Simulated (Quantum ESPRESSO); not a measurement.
pw.x input (Quantum ESPRESSO 7.5; PBE, PseudoDojo standard norm-conserving files, scalar-relativistic):

```
&CONTROL
  calculation = 'scf'
  pseudo_dir = './pseudo'
  outdir = './out'
  tprnfor = .true.
  tstress = .true.
/
&SYSTEM
  ibrav = 0
  nat = 6
  ntyp = 1
  ecutwfc = 86.0
  ecutrho = 344.0
  occupations = 'smearing'
  smearing = 'fd'
  degauss = 0.002
  nbnd = 57
/
&ELECTRONS
  conv_thr = 6e-10
/
ATOMIC_SPECIES
Se 78.9710 Se.upf
CELL_PARAMETERS angstrom
  5.335340819172   3.080360458168   1.521872679000
 -5.335340819172   3.080360458168   1.521872679000
  0.000000000000  -6.160720916335   1.521872679000
ATOMIC_POSITIONS crystal
Se   0.831506615600   0.695847896500   0.091190743100
Se   0.168493384400   0.304152103500   0.908809256900
Se   0.091190743100   0.831506615600   0.695847896500
Se   0.908809256900   0.168493384400   0.304152103500
Se   0.695847896500   0.091190743100   0.831506615600
Se   0.304152103500   0.908809256900   0.168493384400
K_POINTS automatic
6 6 6 0 0 0
```

End of the output:

```

[...]
     the Fermi energy is     8.8680 ev
!    total energy              =   -1454.80296855 Ry
     estimated scf accuracy    <          3.9E-10 Ry
     smearing contrib. (-TS)   =      -0.00000000 Ry
     internal energy E=F+TS    =   -1454.80296855 Ry
     The total energy is F=E-TS. E is the sum of the following terms:
     one-electron contribution =    -848.29916415 Ry
     hartree contribution      =     441.34815632 Ry
     xc contribution           =    -290.35741486 Ry
     ewald contribution        =    -757.49454586 Ry
     convergence has been achieved in   8 iterations
     Forces acting on atoms (cartesian axes, Ry/au):
     atom    1 type  1   force =    -0.00017392    0.00058577   -0.00352864
     atom    2 type  1   force =     0.00017392   -0.00058577    0.00352864
     atom    3 type  1   force =    -0.00042033   -0.00044351   -0.00352864
     atom    4 type  1   force =     0.00042033    0.00044351    0.00352864
     atom    5 type  1   force =     0.00059426   -0.00014226   -0.00352864
     atom    6 type  1   force =    -0.00059426    0.00014226    0.00352864
     Total force =     0.008772     Total SCF correction =     0.000138
     Computing stress (Cartesian axis) and pressure
          total   stress  (Ry/bohr**3)                   (kbar)     P=       30.36
   0.00021692  -0.00000000   0.00000000           31.91       -0.00        0.00
   0.00000000   0.00021692  -0.00000000            0.00       31.91       -0.00
   0.00000000  -0.00000000   0.00018525            0.00       -0.00       27.25
```
In a gapped system the printed Fermi energy is only some level inside the gap.

Spin-orbit coupling is not included.

Geometry relaxed with PBEsol.
